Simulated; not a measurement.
The relaxed structure here is a generated cell of Be: the first start was made by placing the elements on the sites of a structure type, and the end was not matched to a known phase here, so it may be hypothetical. Known forms of Be include space group No. 194.

The end point of a relaxation of Be. Computed with PBEsol (plane waves to 420 eV, PAW, scalar-relativistic).

```
CELL_PARAMETERS angstrom
     -2.09883     2.09883     1.05480
      2.09883    -2.09883     1.05480
      2.09883     2.09883    -1.05480
ATOMIC_POSITIONS crystal
  Be 0.75000 0.25000 0.50000
  Be 0.00000 0.00000 0.00000
```

Task: Determine the symmetry and give the standard cell with its independent sites.

Result: Space group I4₁/amd, origin choice 1 (No. 141); a = 4.198 Å, b = 4.198 Å, c = 2.110 Å, α = 90.00°, β = 90.00°, γ = 90.00°

```csv
atom,site,symmetry,x,y,z
Be,4a,-4m2,0.0000,0.0000,0.0000
```

This is the AFLOW prototype A_tI4_141_a (A5, as in Sn).

Task: Give the shortest distances between elements (the closest pairs, up to four, under 3.6 Å).

Result: Be–Be 2.11 Å.

The volume per atom is 9.29 Å³ and the density is 1.61 g/cm³. The band gap comes out as zero (metallic) and the density of states at the Fermi level is about 0.27 states/eV/atom (0.05 eV Fermi–Dirac broadening, 24×24×24 k-mesh).

No spin polarisation in the result.

The run could not lower the symmetry of its start; a shaken copy of this end point relaxes with PBEsol to Fm-3m (No. 225), 0.66 eV/atom lower.
